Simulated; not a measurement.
## Structure relaxation, VPt2

The start is a generated cell, VPt2 placed in the AFLOW prototype A2B_oF24_70_e_a (C54, as in TiSi2). The cell and all atomic positions are relaxed at zero pressure with PBEsol (plane waves to 420 eV, PAW, scalar-relativistic). The first steps use a coarse 9×9×9 k-mesh.

Starting cell:
```yaml
crystal:
  lattice:
    - [0.00000, 4.16350, 4.30622]
    - [2.41739, 0.00000, 4.30622]
    - [2.41739, 4.16350, 0.00000]
  atoms:
    - { symbol: Pt, position: [0.66350, 0.33650, 0.66350] }
    - { symbol: Pt, position: [0.33650, 0.66350, 0.33650] }
    - { symbol: Pt, position: [0.58650, 0.91350, 0.58650] }
    - { symbol: Pt, position: [0.91350, 0.58650, 0.91350] }
    - { symbol: V, position: [0.00000, 0.00000, 0.00000] }
    - { symbol: V, position: [0.25000, 0.25000, 0.25000] }
```
Spin-polarised start, with parallel moments on V.

**Question.** Which atoms feel the largest initial force, and how large is it?

**Answer.** 0.46 eV/Å, on Pt1, Pt2, Pt3, Pt4 (atoms numbered as listed).

**Question.** How much energy is released per atom?

**Answer.** 0.06 eV/atom.

**Question.** How do the shortest distances between atoms change?

**Answer.** The closest pairs of elements (up to four, under 3.6 Å), start → end: Pt–Pt 2.55 → 2.64 Å; Pt–V 2.57 → 2.64 Å; V–V 3.23 → 3.27 Å.

**Question.** What band gap does the relaxed structure have at this level?

**Answer.** Zero (metallic).

**Question.** What magnetic moments remain?

**Answer.** Net 0.25 μB/atom, ferromagnetic.

**Question.** What does it relax into? Give the structure.

**Answer.** 
```cif
data_Pt16V8
_chemical_formula_sum 'Pt16 V8'
_space_group_name_H-M_alt 'Fddd :1'
_space_group_IT_number 70
_space_group_name_Hall 'F 2 2 -1d'
_cell_length_a 4.70904
_cell_length_b 8.14363
_cell_length_c 9.06769
_cell_angle_alpha 90.000
_cell_angle_beta 90.000
_cell_angle_gamma 90.000
loop_
_space_group_symop_operation_xyz
  'x, y, z'
  '-x, -y, z'
  'x, -y, -z'
  '-x, y, -z'
  '-x+1/4, -y+1/4, -z+1/4'
  'x+1/4, y+1/4, -z+1/4'
  '-x+1/4, y+1/4, z+1/4'
  'x+1/4, -y+1/4, z+1/4'
  'x, y+1/2, z+1/2'
  '-x, -y+1/2, z+1/2'
  'x, -y+1/2, -z+1/2'
  '-x, y+1/2, -z+1/2'
  '-x+1/4, -y+3/4, -z+3/4'
  'x+1/4, y+3/4, -z+3/4'
  '-x+1/4, y+3/4, z+3/4'
  'x+1/4, -y+3/4, z+3/4'
  'x+1/2, y, z+1/2'
  '-x+1/2, -y, z+1/2'
  'x+1/2, -y, -z+1/2'
  '-x+1/2, y, -z+1/2'
  '-x+3/4, -y+1/4, -z+3/4'
  'x+3/4, y+1/4, -z+3/4'
  '-x+3/4, y+1/4, z+3/4'
  'x+3/4, -y+1/4, z+3/4'
  'x+1/2, y+1/2, z'
  '-x+1/2, -y+1/2, z'
  'x+1/2, -y+1/2, -z'
  '-x+1/2, y+1/2, -z'
  '-x+3/4, -y+3/4, -z+1/4'
  'x+3/4, y+3/4, -z+1/4'
  '-x+3/4, y+3/4, z+1/4'
  'x+3/4, -y+3/4, z+1/4'
loop_
_atom_site_label
_atom_site_type_symbol
_atom_site_symmetry_multiplicity
_atom_site_Wyckoff_symbol
_atom_site_fract_x
_atom_site_fract_y
_atom_site_fract_z
_atom_site_occupancy
Pt1 Pt 16 f 0.00000 0.33413 0.00000 1
V1 V 8 a 0.00000 0.00000 0.00000 1
```
(The calculation used a cell of 6 atoms; values per cell refer to that cell.)

The space group stays Fddd (No. 70) (the run could not lower it); the end is AFLOW prototype A2B_oF24_70_e_a (C54, as in TiSi2), with 6 atoms in the primitive magnetic cell. Final values are on a 12×12×12 k-mesh of the relaxed cell. Spin state reached: ferromagnetic (net 0.25 μB/atom), from parallel starting moments; other spin orders were not run from this start.

The run could not lose the symmetry of its start: the end is stationary, and may be a saddle point rather than a minimum.

The relaxed structure here is a generated cell of VPt2: the first start was made by placing the elements on the sites of a structure type, and the end was not matched to a known phase here, so it may be hypothetical.
